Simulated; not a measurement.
Data:

CsHgF3:
```yaml
crystal:
  lattice:
    - [4.57144, 0.00000, 0.00000]
    - [0.00000, 4.57144, 0.00000]
    - [0.00000, 0.00000, 4.57144]
  atoms:
    - { symbol: Cs, position: [0.00000, 0.00000, 0.00000] }
    - { symbol: Hg, position: [0.50000, 0.50000, 0.50000] }
    - { symbol: F, position: [0.00000, 0.50000, 0.50000] }
    - { symbol: F, position: [0.50000, 0.00000, 0.50000] }
    - { symbol: F, position: [0.50000, 0.50000, 0.00000] }
```

This is the PBEsol-relaxed structure.

### Question
All from PBEsol in a plane-wave PAW code, unless another level is named. Give the bulk modulus (Birch–Murnaghan fit).

### Answer
57.7 GPa.

### Question
What about the elastic constants (relaxed ions, GPa)?

### Answer
C11 = 94.0, C12 = 39.6, C44 = 12.8.

Space group Pm-3m (cubic perovskite). The workflow started from a Materials Project entry (that database holds measured and hypothetical structures alike); the Crystallography Open Database files this formula in space group No. 221, but the cells were not matched. Its standing as an ambient phase is unchecked. The cell was relaxed with PBEsol under the symmetry of its start; whether a distortion lowers the energy is not shown. Spin–orbit coupling is left out wherever it is not named.

Potentials: the later of the program's two PAW sets.
